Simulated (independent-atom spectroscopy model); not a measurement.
Model calculation of the angle-resolved photoelectron peak ratio of a uniform film on a substrate, with effective attenuation lengths from TPP-2M inelastic mean free paths (nominal band gaps) corrected for elastic scattering by the single-scattering albedo, Dirac-Hartree-Slater cross sections, magic-angle geometry in the dipole approximation. Angles are from the surface normal. Film ZrN (6.9 g/cm³) on InP (4.81 g/cm³), photon energy 1486.7 eV, peaks Zr 3p3/2 (film) and In 3d5/2 (substrate).

Attenuation lengths: 1.66 nm for the film peak in the film, 1.52 nm for the substrate peak in the film and 1.98 nm in the substrate.

Q: The model is R = R∞·[1 − exp(−d/(L_f cos θ))]/exp(−d/(L_s cos θ)), with L_f and L_s the lengths of the film and substrate peaks in the film, and R∞ = 0.6563 the ratio of the two bulk signals. How thick is the film?

| emission angle (°) | film/substrate ratio |
| --- | --- |
| 0 | 2.04 |
| 10 | 2.10 |
| 20 | 2.31 |
| 30 | 2.72 |
| 40 | 3.56 |
| 45 | 4.28 |
| 50 | 5.41 |
| 55 | 7.33 |

A: d = 2.2 nm. At normal emission 1 − exp(−d/L_f) = 0.733 and exp(−d/L_s) = 0.236, which gives R ≈ 2.04.
